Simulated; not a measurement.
TiOF:
```yaml
crystal:
  lattice:
    - [3.20471, -3.49813, 0.00000]
    - [3.20471, 3.49813, 0.00000]
    - [0.00000, 0.00000, 3.08101]
  atoms:
    - { symbol: Ti, position: [0.00000, 0.00000, 0.00000] }
    - { symbol: Ti, position: [0.50000, 0.50000, 0.50000] }
    - { symbol: F, position: [0.29952, 0.70048, 0.00000] }
    - { symbol: O, position: [0.80116, 0.80116, 0.50000] }
    - { symbol: F, position: [0.70048, 0.29952, 0.00000] }
    - { symbol: O, position: [0.19884, 0.19884, 0.50000] }
```
The run is spin-polarised; directions of the spins, atom by atom: ↑ ↑ 0 0 0 0.

Relaxed with r²SCAN. Special points in fractions of this cell's reciprocal vectors: Γ (0.000, 0.000, 0.000); Y (-0.500, 0.500, 0.000); C0 (-0.460, 0.540, 0.000); Σ0 (0.460, 0.460, 0.000); Z (0.000, 0.000, 0.500); A0 (0.460, 0.460, 0.500); E0 (-0.460, 0.540, 0.500); T (-0.500, 0.500, 0.500); S (0.000, 0.500, 0.000); R (0.000, 0.500, 0.500).

**Question.** List the band energies nearest the Fermi level at these points for DFT-r²SCAN with PAW potentials.

**Answer.** In eV from the Fermi level; about four levels below and three above (degenerate sets whole), none deeper than 8.9 eV; points with the same levels are listed once.

```tsv
k	below	above
Γ ↑	-3.98 -1.44 -0.35 -0.06	0.23 0.61 1.45
Y ↑	-5.15 -4.30 -4.05 -1.41	0.03 0.08 0.26
C0 ↑	-5.14 -4.32 -4.13 -1.41	0.07 0.09 0.26
Z ↑	-5.13 -5.10 -0.67 -0.14	0.75 0.96 0.97
A0 ↑	-5.04 -4.32 -0.81 -0.09	0.49 0.77 0.91
T ↑	-5.01 -4.35 -0.81 -0.09	0.74 0.78 0.81
S ↑	-4.85 -4.83 -4.68 -1.26	0.32 0.34 0.66
R ↑	-4.13 -0.85 -0.32 -0.10	0.54 0.95 1.79
Γ ↓	-4.57 -4.43 -4.33 -4.03	0.47 1.11 1.39
Y ↓	-5.34 -4.94 -4.37 -4.10	0.42 1.15 1.38
C0 ↓	-5.32 -4.93 -4.39 -4.18	0.45 1.15 1.39
Z ↓	-5.55 -5.11 -5.10 -5.07	1.42 1.66 1.68 1.68
A0 ↓	-5.11 -5.06 -5.04 -4.33	1.40 1.49 1.58
T ↓	-5.09 -5.06 -5.01 -4.35	1.51 1.55 1.55
S ↓	-5.71 -4.87 -4.74 -4.70	1.03 1.25 1.61
R ↓	-5.54 -5.42 -5.31 -4.25	0.72 1.02 1.51
```

Space group Cmmm. The start of the workflow was typed in or built on a structure type; neither database checked (COD, Materials Project) lists it. Whether it is the stable phase at ambient conditions was not checked. Symmetry was held in the r²SCAN relaxation; its stability against distortions is not shown here. The final state is ferromagnetic, chosen from 2 collinear starts compared on coarse meshes (ties went to the first, and starts can fall back to one state), not a proven ground state. Other orbital occupations within this spin state were not tried. No Hubbard U is applied. The compound may be a true metal, but semilocal functionals without U, or a wrong spin order, can also close a gap.

Potentials: the earlier of the program's two PAW sets. The files were generated under PBE; for other functionals the program regenerates the frozen cores, and for LDA and PBEsol the local potential too.
